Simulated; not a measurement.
# Ba2AlH7: ¹³⁷Ba NMR of the central transition

Cell: an entry of the Crystallography Open Database (COD), ions relaxed with PBE at fixed cell.

```cif
data_Ba2AlH7
_symmetry_space_group_name_H-M 'C2/c'
_symmetry_Int_Tables_number 15
_cell_length_a 14.2336
_cell_length_b 10.2370
_cell_length_c 8.5090
_cell_angle_alpha 90.000
_cell_angle_beta 114.601
_cell_angle_gamma 90.000
loop_
_atom_site_label
_atom_site_type_symbol
_atom_site_symmetry_multiplicity
_atom_site_Wyckoff_symbol
_atom_site_fract_x
_atom_site_fract_y
_atom_site_fract_z
Ba1 Ba 8 f 0.5931 0.1647 0.5180
Ba5 Ba 8 f 0.8569 0.9241 0.5214
Al Al 8 f 0.6755 0.1441 0.1999
H13 H 8 f 0.4424 0.3967 0.8746
H17 H 8 f 0.6013 0.2795 0.2217
H21 H 8 f 0.5997 0.1534 0.9761
H25 H 8 f 0.2656 0.7470 0.1727
H29 H 8 f 0.5808 0.0434 0.2164
H33 H 8 f 0.7486 0.1435 0.4225
H37 H 8 f 0.7412 0.0040 0.1828
```

One atom of each set is listed; the run and its k-mesh use a cell of 40 atoms with edges of 8.77, 8.77, 8.51 Å.

The numbers come from a DFT calculation (r2SCAN, plane waves and PAW, scalar-relativistic, 500 eV cutoff, Γ-centred 4×4×4 k-points, Fermi–Dirac smearing 0.02 eV).

¹³⁷Ba has I = 3/2 and Q = 236.0 mb (Pyykkö 2018); at 18.8 T its Larmor frequency is ν₀ = 89.6 MHz (from the bare nuclear moment; shielding lowers the observed one by a per cent or two). Only the quadrupole interaction is simulated: positions count from each site's isotropic chemical shift, and shift anisotropy, dipolar and J coupling are left out.

Question: Give C_Q, η, the quadrupolar product P_Q = |C_Q|(1 + η²/3)^½, the second-order isotropic shift and the breadth of the pattern (static powder) for each Ba site.

Answer: 

| site | first shell | C_Q (MHz) | η | P_Q (MHz) | δ_QIS (ppm) | breadth (kHz) |
| --- | --- | --- | --- | --- | --- | --- |
| Ba1 | 12 H at 2.63–3.28 Å | 27.3 | 0.95 | 31.1 | -3025 | 2030 |
| Ba5 | 10 H at 2.58–2.84 Å | 34.4 | 0.30 | 34.9 | -3805 | 2181 |

δ_QIS = −(ν_Q²/30ν₀²)[I(I+1) − 3/4](1 + η²/3) × 10⁶ ppm with ν_Q = 3|C_Q|/[2I(2I−1)]; it falls as 1/B₀² in ppm, and the breadth as 1/B₀ in kHz.

With ν_Q/ν₀ up to 0.19, terms beyond second order are no longer negligible.

Without spin–orbit coupling (the program notes it for Ba) the gradients can shift by some per cent, and by up to a factor of two, as the program warns.

Run time: the run behind this (40 atoms in its input) needed 4.2 min of wall time on one thread of Arm Neoverse V2. The command was `dft run input.yaml --threads 1 --pin off --max-ram 3072MiB --backend cpu --events-out ev --progress --plain --runs-dir out`. The host was shared, and the program was a development build.
